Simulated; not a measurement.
AgI:
```
AgI
1.0
    0.00000     3.28826     3.28826
    3.28826     0.00000     3.28826
    3.28826     3.28826     0.00000
Ag I
1 1
Direct
  0.75000   0.75000   0.75000
  0.00000   0.00000   0.00000
```

Relaxed with r²SCAN. Special points in fractions of this cell's reciprocal vectors: Γ (0.000, 0.000, 0.000); X (0.500, 0.000, 0.500); U (0.625, 0.250, 0.625); K (0.375, 0.375, 0.750); L (0.500, 0.500, 0.500); W (0.500, 0.250, 0.750).

**Question.** List the band energies nearest the valence-band maximum at these points for r²SCAN with spin–orbit coupling in a plane-wave PAW code.

**Answer.** In eV from the valence-band maximum; about four levels below and three above (degenerate sets whole), none deeper than 8.9 eV; points with the same levels are listed once.

| k | below | above |
|---|---|---|
| Γ | 0.00 0.00 0.00 0.00 | 1.60 1.60 5.96 5.96 |
| X | -2.11 -2.11 -1.70 -1.70 | 3.79 3.79 4.04 4.04 |
| U | -2.14 -2.06 -1.55 -1.50 | 4.12 4.16 5.05 |
| L | -1.04 -1.04 -0.73 -0.73 | 3.04 3.04 6.49 6.49 |
| W | -2.26 -2.22 -1.73 -1.71 | 4.76 5.10 5.29 |

Space group F-43m (zinc blende). The cell was relaxed with r²SCAN under the symmetry of its start; phonons on a q-mesh show no instability. No spin polarisation was allowed.

Potentials: the later of the program's two PAW sets.
